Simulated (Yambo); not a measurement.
Yambo run on Zn₂SeS (space group R3m, No. 160). The wavefunctions come from this Quantum ESPRESSO step (PBE, PseudoDojo stringent norm-conserving files, scalar-relativistic):

```
&CONTROL
  calculation = 'nscf'
  pseudo_dir = './pseudo'
  outdir = './out'
/
&SYSTEM
  ibrav = 0
  nat = 4
  ntyp = 3
  ecutwfc = 104.0
  ecutrho = 416.0
  occupations = 'fixed'
  force_symmorphic = .true.
  nbnd = 252
/
&ELECTRONS
  conv_thr = 4e-09
  diago_full_acc = .true.
  diago_thr_init = 1e-08
/
ATOMIC_SPECIES
S 32.0600 S.upf
Zn 65.3800 Zn.upf
Se 78.9710 Se.upf
CELL_PARAMETERS angstrom
  1.942190771763   1.121324364895   6.346648346000
 -1.942190771763   1.121324364895   6.346648346000
 -0.000000000000  -2.242648729790   6.346648346000
ATOMIC_POSITIONS crystal
S   0.125476287300   0.125476287300   0.125476287300
Zn   0.003880078600   0.003880078600   0.003880078600
Zn   0.496257105500   0.496257105500   0.496257105500
Se   0.624360528600   0.624360528600   0.624360528600
K_POINTS automatic
4 4 4 0 0 0
```

Yambo input:

```
rim_cut
gw0
dyson
el_el_corr
HF_and_locXC
ppa
em1d
RandQpts= 1000000
RandGvec= 1 Ry
EXXRLvcs= 104 Ry
VXCRLvcs= 416 Ry
Chimod= "HARTREE"
% BndsRnXp
 18 | 251 |
%
NGsBlkXp= 12 Ry
% LongDrXp
 1.0 | 1.0 | 1.0 |
%
PPAPntXp= 27.2114 eV
% GbndRnge
 1 | 251 |
%
GTermKind= "BG"
DysSolver= "n"
ExtendOut
% QPkrange
 1 | 1 | 35 | 36 |
 3 | 3 | 35 | 36 |
 7 | 7 | 35 | 36 |
 13 | 13 | 35 | 36 |
%
```

k points by index: 1 = Γ, 3 = L, 7 = F, 13 = Z.

Table of the .qp output:

```
#    K-point    Band    Eo [eV]    E [eV]    E-Eo [eV]    Vxc [eV]    Vnlxc [eV]    Sc|Eo [eV]    Sc|E [eV]    dSc/dw|Eo [eV]    Re(Z)    Im(Z)
#
    1    35    0.000000    -0.747876    -0.747876    -17.10637    -19.90842    1.865736    2.054174    -6.855457    0.798762    -0.001280
    1    36    1.554274    1.744887    0.190613    -12.03543    -8.020960    -3.780203    -3.823858    -6.228985    0.813727    -0.001222
    3    35    -1.469447    -2.341561    -0.872115    -15.14392    -18.32892    2.090243    2.312882    -6.945849    0.796648    -0.001344
    3    36    3.656568    3.902238    0.245670    -11.36879    -7.050789    -4.015822    -4.072336    -6.256793    0.813051    -0.001263
    7    35    -0.978584    -1.839626    -0.861041    -15.83198    -18.94031    2.024800    2.247293    -7.030609    0.794677    -0.001326
    7    36    2.760777    3.022416    0.261639    -11.88509    -7.683692    -3.880207    -3.939759    -6.191168    0.814648    -0.001228
    13    35    -0.244318    -0.990431    -0.746113    -16.63806    -19.44968    1.879703    2.065514    -6.775859    0.800633    -0.001285
    13    36    2.730041    3.014067    0.284026    -11.80371    -7.367359    -4.085416    -4.152328    -6.408166    0.809390    -0.001265
```
(The two width columns are left out.) Convergence of these settings isn't established.

Spin-orbit coupling is not included.

Geometry relaxed with PBEsol.

The structure is a Materials Project entry; no match was found in the copy of COD used, and its stability was not checked.
